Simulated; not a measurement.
# What moves the field gradients of BaBOF3?

Cell of run 1: an entry of the Crystallography Open Database (COD).

```cif
data_BaBOF3
_symmetry_space_group_name_H-M 'Pnma'
_symmetry_Int_Tables_number 62
_cell_length_a 8.7800
_cell_length_b 5.4100
_cell_length_c 7.1600
_cell_angle_alpha 90.000
_cell_angle_beta 90.000
_cell_angle_gamma 90.000
loop_
_atom_site_label
_atom_site_type_symbol
_atom_site_symmetry_multiplicity
_atom_site_Wyckoff_symbol
_atom_site_fract_x
_atom_site_fract_y
_atom_site_fract_z
Ba Ba 4 c 0.1820 0.2500 0.1620
B B 4 c 0.0690 0.2500 0.6950
O O 4 c 0.1910 0.2500 0.5620
F13 F 8 d 0.0800 0.0420 0.8160
F21 F 4 c 0.9280 0.2500 0.5950
```

One atom of each set is listed.

Relaxed positions (PBE, cell held):

Ba (0.1921, 0.2500, 0.1762)
B (0.0784, 0.2500, 0.6670)
O (0.2006, 0.2500, 0.5544)
F13 (0.0712, 0.0359, 0.8043)
F21 (0.9268, 0.2500, 0.5863)

All runs are DFT with the program (plane waves and PAW, scalar-relativistic unless spin–orbit coupling is named, Γ-centred meshes, Fermi–Dirac smearing where given) in this cell.

Run 1: PBE, atoms as given; 420 eV, 3×4×3 k-points, smearing 0.02 eV.
Run 2: PBE, atoms relaxed; 420 eV, 3×4×3 k-points, smearing 0.02 eV.
Run 3: r2SCAN, at the relaxed atoms; 500 eV, 3×4×3 k-points, smearing 0.02 eV.
Run 4: PBE with spin–orbit coupling, at the relaxed atoms; 420 eV, 3×4×3 k-points, smearing 0.02 eV.

```csv
run,Ba V_zz (η),O V_zz (η),F13 V_zz (η),F21 V_zz (η)
1,4.67 (0.04),6.63 (0.23),11.95 (0.10),15.03 (0.10)
2,0.91 (0.98),4.87 (0.28),11.84 (0.08),14.52 (0.05)
3,-0.84 (0.62),5.10 (0.25),11.89 (0.10),14.44 (0.05)
4,?,?,?,?
```

V_zz in 10²¹ V/m²; 4 of the 5 sets of like atoms are followed.

**Question.** Estimate the row of run 4.

**Answer.** Ba: 0.94 (0.97); O: 4.87 (0.28); F13: 11.84 (0.08); F21: 14.52 (0.05). It lies nearest to run 2, from whose tensors on these sites it differs by 0.02 at most (largest principal value of the difference, on Ba). Taken one at a time, the positions of the atoms (as given or relaxed) move the tensors on these sites by up to 4.78 (largest principal value of the change, on F21), the functional (r2SCAN with its higher cutoff) by 0.29 (O), spin–orbit coupling by 0.02 (Ba). On some sites the largest principal value moves to another axis from run to run, and the sign of V_zz can flip with it.

The database positions were far from equilibrium, so the relaxed structure may not be the compound's real one. In runs 1, 3 the atoms aren't at the calculated equilibrium (largest force 5.1, 0.44 eV/Å). Run 1: The database positions are far from the calculated equilibrium, so these values describe the entry as written and may be far from the real compound's.

Time and hardware: 4 timed runs behind this (inputs of 24 atoms) took 61 s to 11 min of wall time each, on one thread of Arm Neoverse V1. Launch command: `dft run input.yaml --threads 1 --pin off --max-ram 3072MiB --backend cpu --events-out ev --progress --plain --runs-dir out`. The hosts were shared, and the program was a development build.
